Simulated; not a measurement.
**How far is this In3Sb from the hull?**

The calculation used DFT PBE, scalar-relativistic, plane waves, PAW. All cells share a 420 eV cutoff and Γ-centred k meshes spaced about 0.3 Å⁻¹ or finer (0.25 for metals, 2π included). No spin polarisation.

Formation energies are uncorrected and refer to the elements' standard structures at the same level.

All energies are static (0 K, no zero-point motion). Spin–orbit coupling, which can matter for Sb, is left out.

The competitors are the elements and 5 reference phases of this chemical system (from databases or known types: In2Sb, In3Sb, In5Sb3, InSb, InSb3), relaxed at the same level; other known phases may be missing.

The candidate was reached from: random cell.

```
In Sb
1.0
     3.42567    1.97781    2.79433
    -3.42567    1.97781    2.79433
     0.00000   -3.95563    2.79433
In Sb
3 1
Direct
  0.96707 0.47098 0.96707
  0.96707 0.96707 0.47098
  0.47098 0.96707 0.96707
  0.45736 0.45736 0.45736
```

Q: Into what would it decompose?

A: Its formation energy is 0.017 eV/atom. The lowest competing mixture at this composition is this:

```tsv
phase	space group	source	share of atoms	ΔE_f (eV/atom)
In	-	element	0.5000	-0.0017
InSb	F-43m (No. 216)	COD	0.5000	-0.128
```

The lowest database cell of In (-0.0017) lies slightly below the reference, hence the non-zero entry.

The mixture lies at -0.065 eV/atom, and the candidate lies 82 meV/atom above it. The guess has relaxed into a known cell: it matches a Materials Project cell. It is metastable at best. Phonons aren't part of this comparison.
